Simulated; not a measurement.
hypothetical Cu (diamond)

Space group Fd-3m, origin choice 1 (No. 227); a = b = c = 5.3514 Å, α = β = γ = 90.00°

```csv
atom,site,symmetry,x,y,z
Cu,8b,-43m,0.5000,0.5000,0.5000
```
(The calculation used a cell of 2 atoms; values per cell refer to that cell.)

Tetragonal (Bain) path: ratio = (stretch along [001]) / (stretch normal to [001]), with the cubic cell at 1. The volume and the fractional atomic positions are held.

Method: PBE (plane waves to 420 eV, PAW, scalar-relativistic). Energies are extrapolated to zero smearing. Compression counts positive. Meshes differ from point to point; differences under 0.01 eV/atom mean nothing. k meshes: 15×15×15, 16×16×16, 17×17×17. σ∥ − σ⊥ is the stress along the axis minus that across it. Cu is run without spin polarisation. Cu was placed on the diamond prototype; in this space group it isn't among the measured cells at hand, so it is a hypothetical phase, unless it forms under other conditions; the measured ambient cells at hand have space group No. 225. Cu was relaxed with its symmetry unable to fall. The zero of ΔE is the cubic cell at ratio 1.

| ratio | σ∥ − σ⊥ (GPa) | P (GPa) | ΔE (eV/atom) |
|---|---|---|---|
| 0.660 | -3.8 | (withheld) | -0.09 |
| 0.694 | -3.8 | -4.4 | -0.07 |
| 0.707 | -3.8 | -4.0 | -0.07 |
| 0.729 | -3.7 | -3.5 | -0.06 |
| 0.763 | -3.7 | -2.6 | -0.05 |
| 0.797 | -3.3 | -1.9 | -0.03 |
| 0.831 | -3.1 | -1.2 | -0.02 |
| 0.866 | -2.5 | -0.8 | -0.01 |
| 0.900 | -1.9 | -0.4 | -0.01 |
| 0.934 | -1.3 | -0.2 | 0.00 |
| 0.969 | -0.7 | 0.0 | 0.00 |
| 1.000 | 0.0 | 0.0 | 0.00 |
| 1.003 | 0.1 | 0.0 | 0.00 |
| 1.037 | 0.8 | 0.0 | 0.00 |
| 1.071 | 1.5 | -0.2 | 0.00 |
| 1.106 | 2.2 | -0.4 | -0.01 |
| 1.140 | 2.8 | -0.7 | -0.01 |

Question: Fill in the missing entries.

Answer: 
- 0.660, P (GPa): -5.6

(Under strain, the slope of the energy per volume gives the stress and its curvature an elastic modulus.)
